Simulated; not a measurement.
Question: Each is relaxed and computed with DFT-LDA with PAW potentials. Which is the only one with a gap?
(A) Mo2C, P-3m1 (Mo on 2d, C on 1b)
(B) InGaAs2, R3m (In on 3a, Ga on 3a, As on 3a, As on 3a)
(C) MoS2, R3m (Mo on 3a, S on 3a, S on 3a)
(D) Si3Mo5, I4/mcm (Si on 4a, Mo on 4b, Si on 8h, Mo on 16k)

Answer: C, MoS2, R3m (Mo on 3a, S on 3a, S on 3a). MoS2: gap 0.70 eV (indirect); InGaAs2: metal (LDA's underestimate closes the gap; real (In,Ga)As alloys are semiconductors); Mo2C: metal; Si3Mo5: metal. Standing as an ambient phase not checked: InGaAs2, R3m (In on 3a, Ga on 3a, As on 3a, As on 3a); Mo2C, P-3m1 (Mo on 2d, C on 1b); Si3Mo5, I4/mcm (Si on 4a, Mo on 4b, Si on 8h, Mo on 16k). Weakly bound layers, chains or molecules computed without a dispersion correction, so cells and soft constants are ill determined: MoS2, R3m (Mo on 3a, S on 3a, S on 3a). Perhaps ordered models of mixed-site phases: InGaAs2, R3m (In on 3a, Ga on 3a, As on 3a, As on 3a). All cells were relaxed under the symmetry of their starts (and spin orders); stability against distortions was not tested throughout. Rows with no word on spin ran without spin polarisation. Spin–orbit coupling is left out wherever it is not named.

Potentials: the later of the program's two PAW sets.
